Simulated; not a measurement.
**K$_{2}$Sn$_{2}$O$_{3}$ in the program, vacancy hop by nudged elastic band**

Launch command:

```bash
dft run input.yaml --threads 4 --pin off --max-ram 8192MiB --backend cpu --events-out ev --progress --plain --runs-dir out
```

The input file (plane waves):

```yaml
crystal:
  lattice:
    - [2.98098731, 1.72107382, 4.744612]
    - [-2.98098731, 1.72107382, 4.744612]
    - [0.0, -6.88429529, 9.489224]
  atoms:
    - { symbol: O, position: [0.008182, -0.00269834, 0.2490832] }
    - { symbol: O, position: [0.4963441, -0.00085191, 0.00291928] }
    - { symbol: O, position: [-0.0045742, 0.50012063, 0.00112621] }
    - { symbol: Sn, position: [0.23670909, 0.23730841, 0.12074237] }
    - { symbol: Sn, position: [0.76146372, 0.76219605, 0.3805233] }
    - { symbol: K, position: [0.50037596, 0.49811685, 0.25104057] }
    - { symbol: O, position: [0.00073925, 0.00593945, 0.74691485] }
    - { symbol: O, position: [0.5037694, -0.0024851, 0.49481505] }
    - { symbol: O, position: [-0.00530042, 0.49773058, 0.50062113] }
    - { symbol: Sn, position: [0.23939603, 0.24429875, 0.61926071] }
    - { symbol: Sn, position: [0.7603768, 0.75766124, 0.88159316] }
    - { symbol: K, position: [0.00469245, 0.00668444, 0.4948306] }
    - { symbol: K, position: [0.49734004, 0.50341875, 0.74940095] }
kpoints:
  mp_grid: { grid: [3, 3, 2] }
magnetization:
  spin_polarized: false
scf:
  occupations: { method: fermi_dirac, width: 0.05 }
hamiltonian:
  pseudopotentials: { kind: paw }
  xc: pbe
basis:
  ecutwfc: 420
neb:
  images: 3
  relax_end_points: true
  climbing: true
  f_tol: 0.1
  max_iterations: 40
  order_check: false
  final_atoms:
    - { symbol: O, position: [0.008182, -0.00269834, 0.2490832] }
    - { symbol: O, position: [0.4963441, -0.00085191, 0.00291928] }
    - { symbol: O, position: [-0.0045742, 0.50012063, 0.00112621] }
    - { symbol: Sn, position: [0.23670909, 0.23730841, 0.12074237] }
    - { symbol: Sn, position: [0.76146372, 0.76219605, 0.3805233] }
    - { symbol: K, position: [0.50037596, 0.49811685, 0.25104057] }
    - { symbol: O, position: [0.00073925, 0.00593945, 0.74691485] }
    - { symbol: O, position: [0.5037694, -0.0024851, 0.49481505] }
    - { symbol: O, position: [-0.00530042, 0.49773058, 0.50062113] }
    - { symbol: Sn, position: [0.23939603, 0.24429875, 0.61926071] }
    - { symbol: Sn, position: [0.7603768, 0.75766124, 0.88159316] }
    - { symbol: K, position: [0.00469245, 0.00668444, 0.4948306] }
    - { symbol: K, position: [-0.0012523, 0.99652103, 0.99866396] }
```

Origin of the cell: a database entry, scaled a little.

The cell is 1×1×2 cells of K2Sn2O3 with one K taken out; atom 13 (K) hops into the empty site, 4.15 Å away before the end points are relaxed. All atoms were shaken by about 0.02 Å first.

Output (shortened):

```
Warning: neb: disabling space-group detection — the band's intermediate images generally break the endpoint symmetry, so no spatial operation reduces the k-mesh or symmetrises the density, ex […]
Pseudopotentials: kind: paw
Pseudopotential: O, paw, valence charge 6, recommended cutoff 420 eV (normal), O.paw
Pseudopotential: Sn, paw, valence charge 14, recommended cutoff 420 eV (normal), Sn.paw
Pseudopotential: K, paw, valence charge 9, recommended cutoff 420 eV (normal), K.paw
Functional definition: PBE
  exchange = pbe_x(kappa = kappa, mu = beta*pi^2/3)
  correlation = pbe_c(beta = beta)
parallel-image band execution: 3 concurrent image workers
NEB image 0
Crystal: 13 atoms, lattice volume = 292.107 Å³
Basis set: ecut = 420 eV, 5691 PW (Γ), exchange–correlation on 80×80×160 points (8 copies of the dense FFT grid, shifted against one another)
[… 9 lines left out …]
Initial density: superposition of atomic densities (neutral atoms: chi_scale 0, normalization atom), corrected by the library's trained network
Functional: x = pbe(κ = 0.804, μ = 0.219515), c = pbe(β = 0.066725)
SCF iter   1: F=—  HF=-32116.891395 eV  Δρ=4.09e-3  dr2=1.05e-1  defer=12
SCF iter   2: F=—  HF=-32116.875708 eV  Δρ=2.09e-3  dr2=1.44e-2  defer=73
SCF iter   3: F=—  HF=-32116.874455 eV  Δρ=1.40e-3  dr2=6.95e-3  defer=73
[… 3 lines left out …]
SCF iter   7: F=—  HF=-32116.872288 eV  Δρ=1.53e-5  dr2=1.14e-6  defer=73
SCF iter   8: F=—  HF=-32116.872288 eV  Δρ=6.83e-6  dr2=2.48e-7  defer=73
SCF iter   9: F=-32116.872288 eV  HF=-32116.872288 eV  Δρ=2.58e-6  dr2=4.25e-8
NEB iter   1: max|band force component| = 3.167e0 eV/Å  barrier→ = 2.9002 eV  barrier← = 2.9329 eV  Δτ_max = 0.1986 Å  (49 SCF iters)
NEB iter   2: max|band force component| = 1.353e0 eV/Å  barrier→ = 2.3584 eV  barrier← = 2.3911 eV  Δτ_max = 0.1612 Å  (29 SCF iters)
NEB iter   3: max|band force component| = 6.512e-1 eV/Å  barrier→ = 1.9056 eV  barrier← = 1.9383 eV  CI = image 2  Δτ_max = 0.1974 Å  (27 SCF iters)
NEB iter   4: max|band force component| = 3.046e-1 eV/Å  barrier→ = 1.8096 eV  barrier← = 1.8424 eV  CI = image 2  Δτ_max = 0.1967 Å  (25 SCF iters)
NEB iter   5: max|band force component| = 3.843e-1 eV/Å  barrier→ = 1.7041 eV  barrier← = 1.7368 eV  CI = image 2  Δτ_max = 0.0994 Å  (27 SCF iters)
NEB iter   6: max|band force component| = 4.135e-1 eV/Å  barrier→ = 1.6495 eV  barrier← = 1.6822 eV  CI = image 2  Δτ_max = 0.1973 Å  (25 SCF iters)
NEB iter   7: max|band force component| = 3.289e-1 eV/Å  barrier→ = 1.5152 eV  barrier← = 1.5480 eV  CI = image 2  Δτ_max = 0.1961 Å  (29 SCF iters)
NEB iter   8: max|band force component| = 3.858e-1 eV/Å  barrier→ = 1.3729 eV  barrier← = 1.4056 eV  CI = image 2  Δτ_max = 0.1952 Å  (27 SCF iters)
NEB iter   9: max|band force component| = 3.337e-1 eV/Å  barrier→ = 1.2560 eV  barrier← = 1.2887 eV  CI = image 2  Δτ_max = 0.1981 Å  (27 SCF iters)
NEB iter  10: max|band force component| = 5.295e-1 eV/Å  barrier→ = 1.2470 eV  barrier← = 1.2797 eV  CI = image 2  Δτ_max = 0.0991 Å  (26 SCF iters)
NEB iter  11: max|band force component| = 2.853e-1 eV/Å  barrier→ = 1.2061 eV  barrier← = 1.2388 eV  CI = image 2  Δτ_max = 0.1100 Å  (26 SCF iters)
NEB iter  12: max|band force component| = 1.272e-1 eV/Å  barrier→ = 1.1891 eV  barrier← = 1.2218 eV  CI = image 2  Δτ_max = 0.0939 Å  (25 SCF iters)
NEB iter  13: max|band force component| = 1.054e-1 eV/Å  barrier→ = 1.1644 eV  barrier← = 1.1972 eV  CI = image 2  Δτ_max = 0.1931 Å  (26 SCF iters)
NEB iter  14: max|band force component| = 3.271e-1 eV/Å  barrier→ = 1.1418 eV  barrier← = 1.1745 eV  CI = image 2  Δτ_max = 0.0727 Å  (30 SCF iters)
NEB iter  15: max|band force component| = 1.238e-1 eV/Å  barrier→ = 1.1362 eV  barrier← = 1.1689 eV  CI = image 2  Δτ_max = 0.0477 Å  (28 SCF iters)
NEB iter  16: max|band force component| = 6.184e-2 eV/Å  barrier→ = 1.1332 eV  barrier← = 1.1659 eV  CI = image 2  Δτ_max = 0.0000 Å  (26 SCF iters)
--- NEB band (5 images, 16 band iterations, 452 SCF iterations, 170 more in tests of the images' electronic states and relaxations of end points) ---
  forward barrier  = 1.133214 eV
  backward barrier = 1.165931 eV
  lagrangian_above_aufbau_ev (what the smearing adds, to first order; not taken off the barriers): saddle image -0.023408 eV, end points -0.017246 and -0.013226 eV
  climbing image's point = of an order that was not read
  energies are F+E_penalty+E_count in eV, relative to image 0
  image     s (Å)  Δ vs image 0  max|band force component| (eV/Å)
      0    0.0000      0.000000                                 —
      1    1.6318      0.403950                          6.011e-2
  *   2    3.2636      1.133214                          6.184e-2
      3    5.1592      0.222706                          4.648e-2
      4    7.0551     -0.032717                                 —
```

The converged band:

| image | path over all atoms (Å) | ΔF (eV) | K x | y | z (Å) |
| --- | --- | --- | --- | --- | --- |
| 0 | 0.00 | 0.000 | -0.01 | -3.56 | 11.78 |
| 1 | 1.63 | 0.404 | -0.32 | -3.56 | 12.40 |
| 2 | 3.26 | 1.133 | -1.25 | -3.78 | 13.48 |
| 3 | 5.16 | 0.223 | -2.49 | -4.85 | 13.99 |
| 4 | 7.06 | -0.033 | -3.01 | -5.24 | 14.02 |

Relaxed start, forces in eV/Å:

```xyz
13
Lattice="2.981 1.721 4.745 -2.981 1.721 4.745 0.000 -6.884 9.489" Properties=species:S:1:pos:R:3:forces:R:3 pbc="T T T" image=0
O     0.320   -1.795    2.723   -0.001    0.001    0.003
O     1.514    1.085    2.658    0.002    0.000    0.001
O    -1.467    0.646    2.081    0.002    0.000   -0.001
Sn   -0.057    0.084    3.419    0.002   -0.007    0.001
Sn    0.007    0.103   10.888    0.000    0.002   -0.008
K    -0.011    0.132    7.195    0.001    0.000    0.002
O     0.320   -5.079    6.761   -0.001   -0.001   -0.003
O     1.236   -2.241    7.031   -0.004    0.001   -0.001
O    -1.745   -2.912    7.197   -0.004    0.000    0.001
Sn    0.007   -3.536    8.085    0.000   -0.003    0.007
Sn   -0.057   -3.517   15.554    0.002    0.007   -0.001
K    -0.080   -3.438    4.742   -0.002    0.000    0.000
K    -0.011   -3.564   11.778    0.001    0.000   -0.002
```

Highest image (2), forces in eV/Å:

```xyz
13
Lattice="2.981 1.721 4.745 -2.981 1.721 4.745 0.000 -6.884 9.489" Properties=species:S:1:pos:R:3:forces:R:3 pbc="T T T" image=2
O     0.093   -1.904    2.516    0.022    0.045    0.011
O     1.917    0.621    1.704    0.036    0.020    0.015
O    -1.186    0.881    2.857    0.027   -0.022   -0.041
Sn    0.625   -0.011    3.199   -0.046   -0.003    0.010
Sn   -0.312   -0.129   10.825   -0.051   -0.002    0.062
K     0.366    0.265    7.212    0.002   -0.026   -0.016
O     0.011   -5.107    6.904    0.012   -0.020   -0.027
O     0.757   -2.213    6.856    0.020    0.011   -0.034
O    -2.348   -3.162    7.349    0.017   -0.035   -0.026
Sn   -0.468   -3.435    8.028   -0.012    0.007    0.054
Sn    0.683   -3.436   15.633   -0.020    0.007    0.019
K    -0.387   -3.485    4.720    0.000    0.000   -0.028
K    -1.254   -3.781   13.480   -0.006    0.018    0.004
```

Relaxed end, forces in eV/Å:

```xyz
13
Lattice="2.981 1.721 4.745 -2.981 1.721 4.745 0.000 -6.884 9.489" Properties=species:S:1:pos:R:3:forces:R:3 pbc="T T T" image=4
O    -0.151   -1.727    2.757   -0.003   -0.005    0.001
O     1.576    0.542    2.007    0.003   -0.001    0.002
O    -1.525    0.753    1.819    0.000    0.000    0.005
Sn   -0.066    0.281    3.187   -0.001    0.000    0.001
Sn    0.166    0.026   11.092   -0.003    0.002   -0.003
K     0.073    0.009    7.175    0.000    0.002   -0.002
O    -0.169   -5.224    7.162    0.000    0.001    0.002
O     1.443   -2.542    7.038   -0.001   -0.001   -0.002
O    -1.375   -2.371    7.658   -0.002    0.002    0.001
Sn    0.170   -3.561    8.272    0.003   -0.006   -0.001
Sn   -0.117   -3.332   15.333   -0.002    0.005   -0.002
K     0.007   -3.376    4.928    0.002    0.001    0.000
K    -3.013   -5.239   14.023    0.002    0.000   -0.002
```

Barrier of this path: 1.13 eV forwards, 1.17 eV backwards, after 16 band iterations.

Caveats: no moments, though an odd count or open d shells may carry them; the k mesh is coarse if the cell is a metal; a small cell with a neutral vacancy and no spin, whose shape can make like sites unlike; the cell is held at a rescaled volume, and strain moves barriers; the hop was drawn among near neighbours and need not be the easiest path; few images and a loose tolerance, and neither the top nor the ends were tested for their order; another atom moves far along the path.

It ran for 9.2 min on 4 threads of Arm Neoverse V1 (shared host), peak memory 1.5 GiB, from the program's own first density.
